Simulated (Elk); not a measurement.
## Polar Kerr spectrum of GdZr (P-6m2)

```xyz
2
Lattice="3.3939 0.0000 0.0000 -1.6970 2.9392 0.0000 0.0000 0.0000 5.4462" Properties=species:S:1:pos:R:3 pbc="T T T"
Gd    1.6970    0.9797    2.7231
Zr    0.0000    1.9595    0.0000
```

The source of the geometry is a structure from the Materials Project; atoms and cell stay fixed.

Functional, mesh and filling: LDA, 10×10×6 k mesh, Fermi–Dirac smearing of 0.05 eV. Elk is version 11.2.3 with local patches, all-electron APW+lo. Site moments are integrated in spheres about the atoms. Seed fields start moments on Gd1↑.

Spin–orbit coupling is on, with moments along z. The ground state is converged again, to looser thresholds, on a 15×15×8 mesh, where the moments are read and the optical conductivity of independent particles is summed with a Lorentzian width of 0.4 eV and a Drude term of the same width. θ + iε = −σxy/(σxx √(1 + 4πiσxx/ω)) for light along z, polarised along x, and the spin magnetisation along +z, which has the majority spins' angular momentum along −z.

```json
{"ħω (eV)": "0.50", "rotation θ (°)": "+0.002", "ellipticity ε (°)": "+0.043", "Re σxx (10¹⁵ s⁻¹)": "4.99", "ω Im σxy (10³⁰ s⁻²)": "-0.016"}
{"ħω (eV)": "0.80", "rotation θ (°)": "-0.026", "ellipticity ε (°)": "+0.061", "Re σxx (10¹⁵ s⁻¹)": "5.06", "ω Im σxy (10³⁰ s⁻²)": "-0.012"}
{"ħω (eV)": "1.10", "rotation θ (°)": "-0.068", "ellipticity ε (°)": "+0.074", "Re σxx (10¹⁵ s⁻¹)": "5.12", "ω Im σxy (10³⁰ s⁻²)": "+0.011"}
{"ħω (eV)": "1.40", "rotation θ (°)": "-0.109", "ellipticity ε (°)": "+0.038", "Re σxx (10¹⁵ s⁻¹)": "5.22", "ω Im σxy (10³⁰ s⁻²)": "+0.074"}
{"ħω (eV)": "1.70", "rotation θ (°)": "-0.106", "ellipticity ε (°)": "+0.017", "Re σxx (10¹⁵ s⁻¹)": "5.40", "ω Im σxy (10³⁰ s⁻²)": "+0.103"}
{"ħω (eV)": "2.00", "rotation θ (°)": "-0.138", "ellipticity ε (°)": "+0.004", "Re σxx (10¹⁵ s⁻¹)": "5.48", "ω Im σxy (10³⁰ s⁻²)": "+0.178"}
{"ħω (eV)": "2.29", "rotation θ (°)": "-0.158", "ellipticity ε (°)": "-0.060", "Re σxx (10¹⁵ s⁻¹)": "5.31", "ω Im σxy (10³⁰ s⁻²)": "+0.259"}
{"ħω (eV)": "2.59", "rotation θ (°)": "-0.116", "ellipticity ε (°)": "-0.128", "Re σxx (10¹⁵ s⁻¹)": "4.93", "ω Im σxy (10³⁰ s⁻²)": "+0.208"}
{"ħω (eV)": "2.89", "rotation θ (°)": "-0.046", "ellipticity ε (°)": "-0.150", "Re σxx (10¹⁵ s⁻¹)": "4.54", "ω Im σxy (10³⁰ s⁻²)": "+0.089"}
{"ħω (eV)": "3.19", "rotation θ (°)": "+0.018", "ellipticity ε (°)": "-0.125", "Re σxx (10¹⁵ s⁻¹)": "4.26", "ω Im σxy (10³⁰ s⁻²)": "-0.016"}
{"ħω (eV)": "3.49", "rotation θ (°)": "+0.044", "ellipticity ε (°)": "-0.078", "Re σxx (10¹⁵ s⁻¹)": "4.07", "ω Im σxy (10³⁰ s⁻²)": "-0.060"}
{"ħω (eV)": "3.79", "rotation θ (°)": "+0.042", "ellipticity ε (°)": "-0.038", "Re σxx (10¹⁵ s⁻¹)": "3.88", "ω Im σxy (10³⁰ s⁻²)": "-0.061"}
{"ħω (eV)": "4.09", "rotation θ (°)": "+0.022", "ellipticity ε (°)": "-0.021", "Re σxx (10¹⁵ s⁻¹)": "3.67", "ω Im σxy (10³⁰ s⁻²)": "-0.032"}
{"ħω (eV)": "4.39", "rotation θ (°)": "+0.013", "ellipticity ε (°)": "-0.028", "Re σxx (10¹⁵ s⁻¹)": "3.54", "ω Im σxy (10³⁰ s⁻²)": "-0.021"}
{"ħω (eV)": "4.69", "rotation θ (°)": "+0.045", "ellipticity ε (°)": "-0.016", "Re σxx (10¹⁵ s⁻¹)": "3.43", "ω Im σxy (10³⁰ s⁻²)": "-0.064"}
{"ħω (eV)": "4.99", "rotation θ (°)": "+0.026", "ellipticity ε (°)": "+0.043", "Re σxx (10¹⁵ s⁻¹)": "3.23", "ω Im σxy (10³⁰ s⁻²)": "-0.025"}
{"ħω (eV)": "5.29", "rotation θ (°)": "-0.040", "ellipticity ε (°)": "+0.045", "Re σxx (10¹⁵ s⁻¹)": "3.02", "ω Im σxy (10³⁰ s⁻²)": "+0.065"}
{"ħω (eV)": "5.59", "rotation θ (°)": "-0.063", "ellipticity ε (°)": "-0.002", "Re σxx (10¹⁵ s⁻¹)": "2.80", "ω Im σxy (10³⁰ s⁻²)": "+0.077"}
{"ħω (eV)": "5.89", "rotation θ (°)": "-0.057", "ellipticity ε (°)": "-0.038", "Re σxx (10¹⁵ s⁻¹)": "2.60", "ω Im σxy (10³⁰ s⁻²)": "+0.052"}
{"ħω (eV)": "6.19", "rotation θ (°)": "-0.019", "ellipticity ε (°)": "-0.078", "Re σxx (10¹⁵ s⁻¹)": "2.41", "ω Im σxy (10³⁰ s⁻²)": "-0.007"}
{"ħω (eV)": "6.49", "rotation θ (°)": "+0.039", "ellipticity ε (°)": "-0.055", "Re σxx (10¹⁵ s⁻¹)": "2.29", "ω Im σxy (10³⁰ s⁻²)": "-0.055"}
{"ħω (eV)": "6.78", "rotation θ (°)": "+0.066", "ellipticity ε (°)": "-0.029", "Re σxx (10¹⁵ s⁻¹)": "2.27", "ω Im σxy (10³⁰ s⁻²)": "-0.071"}
```

**Question.** What spin and orbital moments go with this spectrum?

**Answer.** Site moments (μB): Gd1 7.01, Zr2 -0.03. Cell moment 7.19 μB. Orbital moments in the spheres (μB, signed like the spin moments): Gd1 +0.120, Zr2 -0.001.

Elk makes no search for lower states. An unnamed-code run of the same cell ends with similar spin moments, but no second code checked the orbital moments or the optical spectrum, which moves with the basis, the empty states and the mesh. Without U a semilocal functional puts the f levels too near the Fermi level, which can change moments and the order of magnetic states; site and cell moments are spin moments. With open f shells a run can end in a state that isn't the lowest. Elk adds the coupling by second variation, which makes splittings of heavy p states low. None of this fixes the real material's magnetic order: only patterns that fit the cell were computed, at zero temperature, with a functional that can overstate moments.

Time and hardware: the Elk run behind this (2 atoms in its input) took 7.1 min on 2 threads of Arm Neoverse V2. The command was `OMP_NUM_THREADS=2 elk`. The host was shared with other jobs.
